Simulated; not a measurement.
According to PBEsol in a plane-wave PAW code, YTaN₃ in the cubic perovskite structure (Pm-3m) relaxes to a = 4.014 Å. Y has 12 nearest neighbours from 2.84 Å (cuboctahedral); Ta has 6 nearest neighbours from 2.01 Å (octahedral). Its formation energy from the elements is -0.95 eV/atom, with no fitted shifts.

Electronic character: metallic (no gap). Gap from PBEsol with spin–orbit coupling: none (metallic).

The bulk modulus is 218 GPa. The relaxed-ion elastic constants in GPa are C11 = 468, C12 = 96.5, C44 = 57.9. The elastic constants imply a Debye temperature near 487 K. The highest mode at Γ lies at 733 cm^-1.

The start of the workflow was typed in or built on a structure type; neither database checked (COD, Materials Project) lists it. Its standing as an ambient phase is unchecked. The PBEsol relaxation kept the symmetry of its start. At this level the phase is dynamically unstable (imaginary phonons). The run is not spin-polarised. With an odd number of electrons in the cell and no spin polarisation, the count alone makes it a metal. As this level gives no gap, shear constants depend on the k-mesh and smearing (Fermi–Dirac, 0.1 eV here). As this level gives no gap, phonon frequencies hold no LO–TO term and depend on the k-mesh and smearing (Fermi–Dirac, 0.1 eV here). The references are the lowest solids computed at this level, not always the standard phases (solids in place of the gases). Scalar-relativistic: spin–orbit coupling is off unless named, which matters more the heavier the elements.

Potentials: the earlier of the program's two PAW sets. The files were generated under PBE; for other functionals the program regenerates the frozen cores, and for LDA and PBEsol the local potential too.
